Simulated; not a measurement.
Q: Each is relaxed and computed with an electronic-structure code at the r²SCAN level (PAW). Which is the only one with a gap?
A. YbSi2, P6/mmm (Yb on 1a, Si on 2d)
B. SiC, 6H polytype
C. SiSnGeC, Pmm2 (C on 1a, Si on 1c, Ge on 1d, Sn on 1b)
D. Cr2SiC, Cmcm (Cr on 8f, Si on 4c, C on 4a)

A: B, SiC, 6H polytype. SiC: gap 2.39 eV (indirect); SiSnGeC: metal; Cr2SiC: metal; YbSi2: metal. The 4f shell is in the valence, and the state reached may lie above the lowest one. Spin orders computed, not proven ground states: Cr2SiC, Cmcm (Cr on 8f, Si on 4c, C on 4a) antiferromagnetic. Typed or built starts, not in the databases checked: SiSnGeC, Pmm2 (C on 1a, Si on 1c, Ge on 1d, Sn on 1b). Standing as an ambient phase not checked: Cr2SiC, Cmcm (Cr on 8f, Si on 4c, C on 4a); YbSi2, P6/mmm (Yb on 1a, Si on 2d). Began spin-polarised and lost the moments: YbSi2, P6/mmm (Yb on 1a, Si on 2d). All cells were relaxed under the symmetry of their starts (and spin orders); stability against distortions was not tested throughout. Cells of antiferromagnets are given as chemical subcells. No Hubbard U is applied. Spin–orbit coupling is left out wherever it is not named.

Potentials: the later of the program's two PAW sets.
